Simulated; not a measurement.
A starting guess for CaAlHO2:

```xyz
5
Lattice="3.5931 0.0000 0.0000 0.0000 3.5931 0.0000 0.0000 0.0000 3.3554" Properties=species:S:1:pos:R:3 pbc="T T T"
Ca     1.7966     1.7966     1.6777
Al     0.0000     0.0000     0.0000
O      1.7966     0.0000     0.0000
O      0.0000     1.7966     0.0000
H      0.0000     0.0000     1.6777
```

**Question.** What pressure does r²SCAN (plane waves, PAW) find here?

**Answer.** 20.4 GPa.

**Question.** Cell and atoms are relaxed under the start's symmetry. What changes?

**Answer.** The volume grows by 10.8 % and the energy changes by -56 meV/atom; space group P4/mmm. Structure at the end of this first relaxation, on a coarse k-mesh:
```xyz
5
Lattice="3.7306 0.0000 0.0000 0.0000 3.7306 0.0000 0.0000 0.0000 3.4484" Properties=species:S:1:pos:R:3 pbc="T T T"
Ca     1.8653     1.8653     1.7242
Al     0.0000     0.0000     0.0000
O      1.8653     0.0000     0.0000
O      0.0000     1.8653     0.0000
H      0.0000     0.0000     1.7242
```

The start of the workflow was typed in or built on a structure type; neither database checked (COD, Materials Project) lists it. Its standing as an ambient phase is unchecked. Symmetry was held in the r²SCAN relaxation; its stability against distortions is not shown here.

Potentials: the earlier of the program's two PAW sets. The files were generated under PBE; for other functionals the program regenerates the frozen cores, and for LDA and PBEsol the local potential too.
